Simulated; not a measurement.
A run. Input:

Input:
```yaml
crystal:
  lattice:
    - [0.0, 3.52455, 3.52455]
    - [3.52455, 0.0, 3.52455]
    - [3.52455, 3.52455, 0.0]
  atoms:
    - { symbol: K, position: [0.0, 0.0, 0.0] }
    - { symbol: I, position: [0.5, 0.5, 0.5] }
kpoints:
  mp_grid: { grid: [6, 6, 6] }
basis: { xc_grid: 2 }
hamiltonian:
  xc: pbe
  pseudopotentials: { kind: paw }
scf:
  occupations: { method: gaussian, width: 0.05 }
relax:
  f_tol: 0.02
  max_steps: 150
  cell: {}
output: { eigenvalues: true }
```

Output (shortened):

```
Pseudopotential: K, paw, valence charge 9
Pseudopotential: I, paw, valence charge 17
Functional definition: PBE
Crystal: 2 atoms, lattice volume = 87.567 Å³
Basis set: ecut = 420 eV, 1687 PW (Γ), exchange–correlation on 72×72×72 points (8 copies of the dense FFT grid, shifted against one another)
Bands: 17, of which v1, the nominal top of the filled ones, is band 13 counted from 1 (12 counted from 0)
Symmetry: 48 space group operations
Space group: Fm-3m (ITA 225), of the structure as read, at distance tolerance 4.4e-5 Å
k-points: 16 of 216
SCF iter   1: F=—  HF=-9053.688223 eV  |F-HF|=—  |Δ(HF+E_count)|=         —  Δρ=2.45e-4  dr2=2.98e-5  ethr=1.77e-3  ⟨swp⟩=7.1  Hψ=1599  notcnv=0
preconditioner: auto → none
SCF iter   2: F=—  HF=-9053.687535 eV  |F-HF|=—  |Δ(HF+E_count)|=   6.88e-4  Δρ=2.59e-4  dr2=9.49e-5  ethr=1.15e-7  ⟨swp⟩=3.7  Hψ=842  notcnv=0
SCF iter   3: F=—  HF=-9053.687505 eV  |F-HF|=—  |Δ(HF+E_count)|=   2.97e-5  Δρ=1.24e-4  dr2=1.74e-5  ethr=1.15e-7  ⟨swp⟩=2.0  Hψ=480  notcnv=0
SCF iter   4: F=—  HF=-9053.687510 eV  |F-HF|=—  |Δ(HF+E_count)|=   5.58e-6  Δρ=2.61e-5  dr2=7.71e-7  ethr=6.67e-8  ⟨swp⟩=2.0  Hψ=480  notcnv=0
iter 5 did not close the SCF: its close was put off for the readings that it lacked (scf_convergence_deferred on its scf_iter line)
SCF iter   5: F=-9053.687511 eV  HF=-9053.687511 eV  |F-HF|=2.58e-8  |Δ(HF+E_count)|=   1.02e-6  Δρ=4.53e-6  dr2=2.65e-8  ethr=2.97e-9  ⟨swp⟩=2.1  Hψ=481  notcnv=0
SCF iter   6: F=-9053.687511 eV  HF=-9053.687511 eV  |F-HF|=4.57e-9  |Δ(HF+E_count)|=   1.00e-8  Δρ=1.53e-6  dr2=4.18e-9  ethr=1.02e-10  ⟨swp⟩=4.0  Hψ=1246  notcnv=0
SCF 1 converged in 6 iterations: F = -9053.687511 eV  dr2 = 4.18e-9
relax step   1: F+E_penalty+E_count = -9053.68751148 eV  Δ(F+E_penalty+E_count) = +0.000e0 eV  max|allowed force component| = 0.0 eV/Å  Δτ_max = 0.0000 Å  P = +0.681 GPa  Ω = 87.567 Å³  (6 SCF iters, dr2 threshold 1.00e-7 eV, accepted)
Crystal: 2 atoms, lattice volume = 89.525 Å³
Basis set: ecut = 420 eV, 1807 PW (Γ), exchange–correlation on 72×72×72 points (8 copies of the dense FFT grid, shifted against one another)
iter 1 solved again at ethr=3.31e-6 eV; its pass at ethr=3.10e-3 eV (dr2=8.60e-4 eV) is discarded
SCF iter   1: F=—  HF=-9053.694351 eV  |F-HF|=—  |Δ(HF+E_count)|=         —  Δρ=6.22e-4  dr2=9.15e-4  ethr=3.31e-6  ⟨swp⟩=1.9  Hψ=1862  notcnv=0
preconditioner: auto → none
SCF iter   2: F=—  HF=-9053.693944 eV  |F-HF|=—  |Δ(HF+E_count)|=   4.07e-4  Δρ=2.17e-4  dr2=4.47e-5  ethr=3.31e-6  ⟨swp⟩=2.0  Hψ=403  notcnv=0
SCF iter   3: F=—  HF=-9053.693935 eV  |F-HF|=—  |Δ(HF+E_count)|=   9.51e-6  Δρ=9.13e-5  dr2=7.86e-6  ethr=1.72e-7  ⟨swp⟩=2.2  Hψ=466  notcnv=0
SCF iter   4: F=—  HF=-9053.693937 eV  |F-HF|=—  |Δ(HF+E_count)|=   2.25e-6  Δρ=4.07e-5  dr2=1.90e-6  ethr=3.02e-8  ⟨swp⟩=2.3  Hψ=347  notcnv=0
SCF iter   5: F=-9053.693937 eV  HF=-9053.693937 eV  |F-HF|=1.11e-8  |Δ(HF+E_count)|=   1.95e-9  Δρ=1.10e-5  dr2=1.05e-7  ethr=7.69e-10  ⟨swp⟩=4.9  Hψ=1427  notcnv=0
SCF 2 converged in 5 iterations: F = -9053.693937 eV  dr2 = 1.05e-7
relax step   2: F+E_penalty+E_count = -9053.69393701 eV  Δ(F+E_penalty+E_count) = -6.426e-3 eV  max|allowed force component| = 0.0 eV/Å  Δτ_max = 0.0000 Å  P = +0.392 GPa  Ω = 89.525 Å³  energy of the carried Pulay correction = -9.194e-5 eV  (5 SCF iters, dr2 …
Crystal: 2 atoms, lattice volume = 92.333 Å³
iter 1 solved again at ethr=6.74e-6 eV; its pass at ethr=3.10e-3 eV (dr2=1.75e-3 eV) is discarded
SCF iter   1: F=—  HF=-9053.698311 eV  |F-HF|=—  |Δ(HF+E_count)|=         —  Δρ=8.69e-4  dr2=1.87e-3  ethr=6.74e-6  ⟨swp⟩=1.9  Hψ=1878  notcnv=0
preconditioner: auto → none
SCF iter   2: F=—  HF=-9053.697485 eV  |F-HF|=—  |Δ(HF+E_count)|=   8.26e-4  Δρ=3.07e-4  dr2=9.47e-5  ethr=6.74e-6  ⟨swp⟩=2.0  Hψ=445  notcnv=0
SCF iter   3: F=—  HF=-9053.697461 eV  |F-HF|=—  |Δ(HF+E_count)|=   2.39e-5  Δρ=1.29e-4  dr2=1.65e-5  ethr=3.64e-7  ⟨swp⟩=2.2  Hψ=464  notcnv=0
SCF iter   4: F=—  HF=-9053.697466 eV  |F-HF|=—  |Δ(HF+E_count)|=   4.55e-6  Δρ=5.36e-5  dr2=3.52e-6  ethr=6.36e-8  ⟨swp⟩=2.1  Hψ=327  notcnv=0
SCF iter   5: F=-9053.697466 eV  HF=-9053.697466 eV  |F-HF|=3.60e-9  |Δ(HF+E_count)|=   9.96e-8  Δρ=1.34e-5  dr2=1.69e-7  ethr=7.69e-10  ⟨swp⟩=4.9  Hψ=1458  notcnv=0
SCF 3 converged in 5 iterations: F = -9053.697466 eV  dr2 = 1.69e-7
relax step   3: F+E_penalty+E_count = -9053.69746577 eV  Δ(F+E_penalty+E_count) = -3.529e-3 eV  max|allowed force component| = 0.0 eV/Å  Δτ_max = 0.0000 Å  P = +0.036 GPa  Ω = 92.333 Å³  energy of the carried Pulay correction = -2.203e-4 eV  (5 SCF iters, dr2 …
Crystal: 2 atoms, lattice volume = 92.333 Å³
iter 1 solved again at ethr=1.26e-6 eV; its pass at ethr=3.10e-3 eV (dr2=3.29e-4 eV) is discarded
SCF iter   1: F=—  HF=-9053.680403 eV  |F-HF|=—  |Δ(HF+E_count)|=         —  Δρ=5.25e-4  dr2=1.65e-5  ethr=1.26e-6  ⟨swp⟩=3.0  Hψ=2306  notcnv=0
preconditioner: auto → none
SCF iter   2: F=—  HF=-9053.692814 eV  |F-HF|=—  |Δ(HF+E_count)|=   1.24e-2  Δρ=2.63e-4  dr2=5.22e-6  ethr=6.35e-8  ⟨swp⟩=2.2  Hψ=388  notcnv=0
SCF iter   3: F=—  HF=-9053.695440 eV  |F-HF|=—  |Δ(HF+E_count)|=   2.63e-3  Δρ=1.77e-4  dr2=2.10e-6  ethr=2.01e-8  ⟨swp⟩=2.1  Hψ=354  notcnv=0
SCF iter   4: F=—  HF=-9053.697626 eV  |F-HF|=—  |Δ(HF+E_count)|=   2.19e-3  Δρ=2.48e-5  dr2=5.57e-8  ethr=8.07e-9  ⟨swp⟩=2.0  Hψ=384  notcnv=0
SCF iter   5: F=—  HF=-9053.697666 eV  |F-HF|=—  |Δ(HF+E_count)|=   3.99e-5  Δρ=2.76e-6  dr2=1.41e-8  ethr=2.14e-10  ⟨swp⟩=2.0  Hψ=480  notcnv=0
SCF iter   6: F=—  HF=-9053.697666 eV  |F-HF|=—  |Δ(HF+E_count)|=   8.84e-9  Δρ=6.57e-7  dr2=5.49e-10  ethr=5.43e-11  ⟨swp⟩=2.0  Hψ=332  notcnv=0
SCF iter   7: F=—  HF=-9053.697666 eV  |F-HF|=—  |Δ(HF+E_count)|=   1.32e-9  Δρ=2.23e-7  dr2=1.21e-10  ethr=2.11e-12  ⟨swp⟩=3.1  Hψ=524  notcnv=0
SCF iter   8: F=—  HF=-9053.697666 eV  |F-HF|=—  |Δ(HF+E_count)|=  3.35e-10  Δρ=1.03e-7  dr2=2.81e-11  ethr=1.00e-12  ⟨swp⟩=2.0  Hψ=317  notcnv=0
SCF iter   9: F=-9053.697666 eV  HF=-9053.697666 eV  |F-HF|=0.00e0  |Δ(HF+E_count)|=  1.46e-11  Δρ=3.84e-8  dr2=3.69e-12  ethr=1.00e-12  ⟨swp⟩=6.9  Hψ=1260  notcnv=0
SCF 4 converged in 9 iterations: F = -9053.697666 eV  dr2 = 3.69e-12
relax step   4: F+E_penalty+E_count = -9053.69766607 eV  Δ(F+E_penalty+E_count) = -2.003e-4 eV  max|allowed force component| = 0.0 eV/Å  Δτ_max = 0.0000 Å  P = +0.034 GPa  Ω = 92.333 Å³  stress off target by 3.38e-2 GPa  SCF on the basis re-selected at this …
basis re-selected at this cell: Δ(F+E_penalty+E_count) = -2.003e-4 eV, ΔP = -0.002 GPa vs the last step
the relaxation is at rest under the 48 symmetry operations that the run kept from its start: a minimum is not shown …
SCF converged after 9 iterations
Free energy (F): -9053.697666 eV
Harris-Foulkes:  -9053.697666 eV  (|F-HF|=0.00e0)
Internal energy: -9053.697666 eV  (E = F + TS)
E sigma→0 (E₀):  -9053.697666 eV
Fermi energy:    3.847212 eV
--- Per-component energies (eV) ---
  E_band       = -530.622985
  E_kinetic    = 442.637329
  E_local      = -2884.050006  (includes V_loc(G=0)·N_el)
  E_nonlocal   = -77.458408
  E_hartree    = 1364.408510
  E_xc         = -263.276850
  E_vxc        = -293.515108  (∫ρ·V_xc dr)
  E_paw        = -5599.005595  (= ΣΔE_a)
  E_vpaw       = -447.053897  (= ΣTr[D̂ρ^β])
  E_aug_tail   = -0.000015  (compensation charges beyond the density's cutoff)
  E_ewald      = -2036.952631
  E_smearing   =  0.000000  (= −TS)
  E_closure    = 0.000000  (closes the sum)
  Σ components = -9053.697666   (vs F -9053.697666, Δ=0.00e0)
  [band-id]    e_kinetic+e_local+e_nonlocal+2·e_hartree+e_vxc+e_vpaw+e_augmentation_tail = -530.623086   (vs E_band -530.622985, Δ=-1.01e-4)
--- Forces (eV/Å), atoms counted from 1 ---
  atom   1  K      0.00000000     0.00000000     0.00000000
  atom   2  I      0.00000000     0.00000000     0.00000000
  max |Σ_I F_I| component: 0.0 eV/Å
--- Stress (GPa, compression-positive) ---
        0.033750       0.000000       0.000000
        0.000000       0.033750       0.000000
        0.000000       0.000000       0.033750
  P = ⅓ Tr σ = 0.0338 GPa (0.338 kbar)
--- Band table (eV; the first three rows and the last of 16) ---
  k-point 0: bands = ["-40.7892", "-40.7892", "-40.7868", "-40.7868", "-40.7868", "-26.6629", "-10.1455", "-10.1455", "-10.1455", "-8.5204", "1.9156", "1.9156", "1.9156", "5.7781", "8.4359", "8.4359", "8.4359"]
  k-point 1: bands = ["-40.7893", "-40.7893", "-40.7868", "-40.7868", "-40.7868", "-26.6625", "-10.1757", "-10.1460", "-10.1460", "-8.4630", "1.5321", "1.8354", "1.8354", "6.3764", "8.3417", "8.7135", "8.7135"]
  k-point 2: bands = ["-40.7893", "-40.7893", "-40.7868", "-40.7868", "-40.7868", "-26.6618", "-10.2312", "-10.1471", "-10.1471", "-8.3515", "0.9436", "1.6859", "1.6859", "7.1888", "8.8237", "9.3807", "9.3807"]
  k-point 15: bands = ["-40.7893", "-40.7892", "-40.7868", "-40.7867", "-40.7867", "-26.6609", "-10.1778", "-10.1767", "-10.1658", "-8.3629", "1.1088", "1.3963", "1.4185", "7.6126", "8.1892", "9.2418", "10.0710"]
--- Relaxed structure (3 steps of the walk, 3 accepted, 1 SCFs on fresh bases) ---
  F+E_penalty+E_count = -9053.69766607 eV   max|allowed force component| = 0.0 eV/Å   (the final SCF, on the basis selected at the relaxed cell)
  cell:  # Å, volume = 92.3335 Å³
    - [0.0, 3.587371650312371, 3.587371650312371]
    - [3.587371650312371, 0.0, 3.587371650312371]
    - [3.587371650312371, 3.587371650312371, 0.0]
  atoms:
    - { symbol: K, position: [0.0, 0.0, 0.0] }
    - { symbol: I, position: [0.49999999999999994, 0.49999999999999994, 0.49999999999999994] }
```

Cost: around 8 core-seconds (rough) on shared cores.

Symmetry was held in the PBE relaxation. Spin–orbit coupling is left out wherever it is not named.

Potentials: the later of the program's two PAW sets.

The program is a plane-wave DFT code.
